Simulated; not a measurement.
BeF2 in space group P3_121 (No. 152; Be on 3a, F on 6c) under volume change, r²SCAN in a plane-wave PAW code, shape and atoms relaxed at each volume.

| V (Å³/atom) | E − E(relaxed) (meV/atom) | P (GPa) | gap on the k-mesh (eV) |
|---|---|---|---|
| 9.865 | … | … | … |
| 10.191 | 3.4 | 1.82 | 9.69 |
| 10.516 | 0.8 | 0.80 | 9.55 |
| 10.841 | 0.0 | 0.00 | 9.43 |
| 11.166 | 0.7 | -0.64 | 9.32 |
| 11.492 | … | … | … |
| 11.817 | 5.1 | -1.51 | 9.11 |

Task: What belongs in the gaps?

Result: 
- 9.865, E − E(relaxed) (meV/atom): 8.3
- 9.865, P (GPa): 3.07
- 9.865, gap on the k-mesh (eV): 9.84
- 11.492, E − E(relaxed) (meV/atom): 2.5
- 11.492, P (GPa): -1.18
- 11.492, gap on the k-mesh (eV): 9.21

Task: What does a third-order Birch–Murnaghan fit give for V₀, B₀ and B′?

Result: V₀ = 10.84 Å³/atom, B₀ = 23.9 GPa, B′ = 6.8.

Task: How does the gap respond to pressure near equilibrium?

Result: dE_g/d ln V ≈ -4.0 eV, so dE_g/dP = −(dE_g/d ln V)/B₀ ≈ 170 meV/GPa (for the gap sampled on this mesh).

The workflow started from a Materials Project entry (that database holds measured and hypothetical structures alike); the Crystallography Open Database files this formula in space group No. 152, but the cells were not matched. Whether it is the stable phase at ambient conditions was not checked. The r²SCAN relaxation kept the symmetry of its start; whether a distortion lowers the energy is not shown.

Potentials: the earlier of the program's two PAW sets. The files were generated under PBE; for other functionals the program regenerates the frozen cores, and for LDA and PBEsol the local potential too.
